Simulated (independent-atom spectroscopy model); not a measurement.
Simulated survey. Each area is atoms × Dirac-Hartree-Slater cross section × dipole angular factor (unpolarised light) × TPP-2M mean free path, with flat transmission and tabulated elemental binding energies, so there are no chemical shifts. The TPP-2M gap parameter is set to 0, which shortens the paths if the solid is an insulator. At this photon energy non-dipole terms are ignored and TPP-2M is extrapolated. Listed are full shells bound by more than 14 eV, with kinetic energy above 150 eV and area above 1 % of the strongest (a doublet is listed only if both partners pass the cuts on binding and kinetic energy, and then whole if its stronger partner passes 1 %); Auger lines and the 2s levels of N, O and F are left out, and shallow levels are bands in real solids. Conditions: photon energy 9251.7 eV, 54.7° between source and analyser; density 4.997 g/cm³.

Question: Which composition gives this spectrum?

| binding energy (eV) | relative intensity |
| --- | --- |
| 73.5 | 6.6 |
| 120.8 | 5.4 |
| 122.9 | 4.1 |
| 124.9 | 3.0 |
| 180.1 | 10.0 |
| 443.9 | 5.0 |
| 451.4 | 3.6 |
| 532.0 | 14.3 |
| 665.3 | 22.9 |
| 703.2 | 13.2 |
| 827.2 | 19.2 |
| 1070.8 | 8.7 |
| 1217.0 | 36.2 |
| 1248.1 | 19.9 |
| 1414.6 | 58.7 |
| 3730.0 | 100.0 |
| 3938.0 | 56.6 |
| 4238.0 | 62.6 |

In this model the signal per atom, relative to the largest, is 1.00 for the peak at 3730.0, 0.293 for the peak at 1414.6, 0.0239 for the peak at 532.0, 0.0869 for the peak at 1070.8.

A. Na₂In₂Ge₃O₅
B. Na₂In₃Ge₄O₇
C. Na₂In₂Ge₂O₅
D. NaInGe₂O₆

Answer: D. Assignments: 73.5 In 4p, 120.8 Ge 3p3/2, 122.9 In 4s, 124.9 Ge 3p1/2, 180.1 Ge 3s, 443.9 In 3d5/2, 451.4 In 3d3/2, 532.0 O 1s, 665.3 In 3p3/2, 703.2 In 3p1/2, 827.2 In 3s, 1070.8 Na 1s, 1217.0 Ge 2p3/2, 1248.1 Ge 2p1/2, 1414.6 Ge 2s, 3730.0 In 2p3/2, 3938.0 In 2p1/2, 4238.0 In 2s. Intensity over signal per atom gives In 100.0/1.00 ≈ 100, Ge 58.7/0.293 ≈ 200, O 14.3/0.0239 ≈ 600, Na 8.7/0.0869 ≈ 100, in the ratio 1 : 2 : 6 : 1.
